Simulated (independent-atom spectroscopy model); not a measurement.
Peak areas are calculated for a homogeneous solid (computed cross sections, dipole angular factors, TPP-2M paths, tabulated binding energies of the elements, no chemical shifts). The TPP-2M gap parameter is set to 0, which shortens the paths if the solid is an insulator. Listed are full shells bound by more than 14 eV, with kinetic energy above 150 eV and area above 1 % of the strongest (a doublet is listed only if both partners pass the cuts on binding and kinetic energy, and then whole if its stronger partner passes 1 %); Auger lines and the 2s levels of N, O and F are left out, and shallow levels are bands in real solids. Conditions: photon energy 1253.6 eV, 45° between source and analyser; density 3.526 g/cm³.

Question: Every element of the compound shows at least one peak. Which elements are present, and in what ratio?

```
binding energy (eV)  relative intensity
               29.2                11.0
               29.8                 7.5
               32.6                 9.0
               54.7                 1.2
               58.7                 4.2
              120.8                22.8
              124.9                11.8
              180.1                 9.8
              453.8                42.2
              460.2                21.6
              532.0               100.0
              560.9                18.9
```

In this model the signal per atom, relative to the largest, is 0.540 for the peak at 120.8, 1.00 for the peak at 453.8, 0.0145 for the peak at 54.7, 0.474 for the peak at 532.0.

Answer: Li₂TiGeO₅. Assignments: 29.2 Ge 3d5/2, 29.8 Ge 3d3/2, 32.6 Ti 3p, 54.7 Li 1s, 58.7 Ti 3s, 120.8 Ge 3p3/2, 124.9 Ge 3p1/2, 180.1 Ge 3s, 453.8 Ti 2p3/2, 460.2 Ti 2p1/2, 532.0 O 1s, 560.9 Ti 2s. Intensity over signal per atom gives Ge 22.8/0.540 ≈ 42, Ti 42.2/1.00 ≈ 42, Li 1.2/0.0145 ≈ 84, O 100.0/0.474 ≈ 210, in the ratio 1 : 1 : 2 : 5.
